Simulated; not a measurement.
Task: NbAu₂ in space group P6/mmm (No. 191; Au on 2d, Nb on 1a) is relaxed with r²SCAN (plane waves, PAW). What lattice parameters of the conventional cell result?

Result: a = 4.664 Å, c = 2.739 Å.

The workflow started from an entry of the Crystallography Open Database (COD). Its standing as an ambient phase is unchecked. The cell was relaxed with r²SCAN under the symmetry of its start; its stability against distortions is not shown here. No spin polarisation was allowed. Axis ratios of metals converge slowly with the k-mesh, so a and c are less sure than the volume. Scalar-relativistic: spin–orbit coupling is off unless named, which matters more the heavier the elements.

Potentials: the later of the program's two PAW sets.
